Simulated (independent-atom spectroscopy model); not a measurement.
## X-ray reflectivity of Si₃N₄ / GaAs

Calculated: specular X-ray reflectivity by Parratt recursion with Névot-Croce roughness and Henke factors; no beam divergence or background; θ is the grazing angle of incidence, not 2θ. Photon energy 10000 eV; layers from the top.

```csv
layer,density (g/cm³),thickness (nm),roughness of its top (nm)
Si₃N₄,3.02,5.66,0.8
GaAs,5.32,substrate,0.63
```

```tsv
θ (°)	log₁₀ R
0.1	-0.01
0.15	-0.01
0.2	-0.02
0.25	-0.53
0.3	-1.80
0.35	-2.76
0.4	-3.05
0.45	-2.89
0.5	-2.84
0.55	-2.88
0.6	-2.99
0.65	-3.14
0.7	-3.34
0.75	-3.60
0.8	-3.91
0.85	-4.30
0.9	-4.82
0.95	-5.46
1	-5.53
1.05	-5.23
1.1	-5.07
1.15	-5.03
1.2	-5.07
1.25	-5.17
1.3	-5.34
1.35	-5.55
1.4	-5.84
1.45	-6.21
1.5	-6.73
1.55	-7.59
1.6	-8.23
1.65	-7.42
1.7	-7.15
1.75	-7.06
1.8	-7.08
1.85	-7.17
1.9	-7.32
1.95	-7.52
2	-7.77
2.05	-8.07
```

The reflectivity stays below one half from 0.25° on. Away from its ends the grid shows 3 minima deeper than 0.02 in log₁₀ R, and log₁₀ R is -8.1 at 2.05°.
